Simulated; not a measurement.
MnGa:
```xyz
4
Lattice="2.8881 0.0000 0.0000 -1.4441 2.5012 0.0000 0.0000 0.0000 8.3029" Properties=species:S:1:pos:R:3 pbc="T T T"
Mn     0.0000     0.0000     0.0000
Ga     0.0000     1.6675     2.0757
Mn     0.0000     0.0000     4.1515
Ga     0.0000     1.6675     6.2272
```
The run is spin-polarised; directions of the spins, atom by atom: ↑ 0 ↓ 0.

Relaxed with r²SCAN. Special points in fractions of this cell's reciprocal vectors: Γ (0.000, 0.000, 0.000); M (0.500, 0.000, 0.000); K (0.333, 0.333, 0.000); A (0.000, 0.000, 0.500); L (0.500, 0.000, 0.500); H (0.333, 0.333, 0.500).

Question: List the band energies nearest the Fermi level at these points for r²SCAN (plane waves, PAW).

Answer: In eV from the Fermi level; about four levels below and three above (degenerate sets whole), none deeper than 8.9 eV; points with the same levels are listed once.

```json
[
 {"k": "Γ ↑", "below": "-2.25 -2.25 -2.15 -0.75", "above": "1.60 1.60 2.49 2.49"},
 {"k": "M ↑", "below": "-2.37 -1.51 -1.05 -0.17", "above": "1.86 2.06 2.20"},
 {"k": "K ↑", "below": "-1.78 -1.32 -1.08 -0.95", "above": "0.50 1.32 2.65"},
 {"k": "A ↑", "below": "-2.85 -2.85 -2.25 -2.25", "above": "0.15 1.60 1.60"},
 {"k": "L ↑", "below": "-1.51 -1.40 -0.97 -0.59", "above": "1.84 2.17 2.90"},
 {"k": "H ↑", "below": "-2.11 -1.58 -1.37 -0.26", "above": "0.97 1.93 1.99"}
]
```

Space group P-6m2. The first step of the workflow began from a Materials Project structure, measured or hypothetical; the Crystallography Open Database copy checked does not list it. With Mn and Ga taken as one species the cell has the higher symmetry P6_3/mmc, so it may be an ordered model of a mixed-site phase. Whether it is the stable phase at ambient conditions was not checked. The r²SCAN relaxation kept the symmetry of its start, as lowered by the spin order; whether a distortion lowers the energy is not shown. Magnetic state: antiferromagnetic, chosen from 4 collinear starts compared on coarse meshes (ties went to the first, and starts can fall back to one state), not a proven ground state. Other orbital occupations within this spin state were not tried. Point labels and valley counts follow the cell and symmetry of the run, lower than the named group. Scalar-relativistic: spin–orbit coupling is off unless named, which matters more the heavier the elements.

Potentials: the later of the program's two PAW sets.
